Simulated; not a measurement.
CdWO4:
```xyz
12
Lattice="5.0129 0.0000 0.0000 0.0000 5.8967 0.0000 -0.1039 0.0000 5.0562" Properties=species:S:1:pos:R:3 pbc="T T T"
Cd     2.4285     4.0711     3.7921
Cd     2.4805     1.8256     1.2640
W     -0.0780     1.0401     3.7921
W     -0.0260     4.8565     1.2640
O      3.9977     0.5673     0.2692
O      0.9112     5.3294     4.7870
O      0.9632     0.5673     2.2589
O      3.9458     5.3294     2.7973
O      3.7272     2.1751     3.1109
O      1.1818     3.7216     1.9453
O      1.1298     2.1751     4.4734
O      3.7792     3.7216     0.5828
```

This is the PBEsol-relaxed structure. Cartesian axes are those of the cell as given.

All from DFT-PBEsol with PAW potentials, unless another level is named. Predict the highest zone-centre frequency (without LO–TO term).

26.22 THz.

What about the Poisson's ratio?

0.36.

Give the elastic constants (relaxed ions, GPa).

C11 = 195, C22 = 158, C33 = 232, C12 = 101, C13 = 112, C23 = 90.8, C44 = 52.7, C55 = 56.5, C66 = 22.9, C15 = 4.4, C25 = -11.7, C35 = 14.0, C46 = -14.6.

Space group P2/c. The first step of the workflow began from a Materials Project structure, measured or hypothetical; the Crystallography Open Database files this formula in space group No. 13, but the cells were not matched. Whether it is the stable phase at ambient conditions was not checked. Symmetry was held in the PBEsol relaxation; of distortions, only those at the zone centre were tested. No spin polarisation was allowed. No Hubbard U is applied. Spin–orbit coupling is left out wherever it is not named.

Potentials: the later of the program's two PAW sets.
